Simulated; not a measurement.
MgBeS2 in space group P3m1 (No. 156; Be on 1b, S on 1b, Mg on 1c, S on 1c), PBEsol in a plane-wave PAW code, all energies at zero smearing, with the estimated change up to a 700 eV cutoff added, with one set of potentials and settings (totals compare only within such a set). Cell of 4 atoms (1 Be, 2 S, 1 Mg): -3776.730 eV.

```
element                reference phase  E (eV/atom)
-------  -----------------------------  -----------
Be       P6_3/mmc, 2 atoms in the cell     -90.3485
S           Fddd, 32 atoms in the cell    -884.8925
Mg       P6_3/mmc, 2 atoms in the cell   -1912.0525
```

Formation energy per atom, worked out: (-3776.730 − 1×(-90.3485) − 2×(-884.8925) − 1×(-1912.0525))/4 = -1.136 eV/atom (-110 kJ per mol of atoms), at 0 K, without zero-point energy or fitted corrections.

The start of the workflow was typed in or built on a structure type; neither database checked (COD, Materials Project) lists it. Its standing as an ambient phase is unchecked. Symmetry was held in the PBEsol relaxation; its stability against distortions is not shown here. The volume moved by 19 % from the start of the relaxation. The references are the lowest solids computed at this level, not always the standard phases.

Potentials: the earlier of the program's two PAW sets. The files were generated under PBE; for other functionals the program regenerates the frozen cores, and for LDA and PBEsol the local potential too.
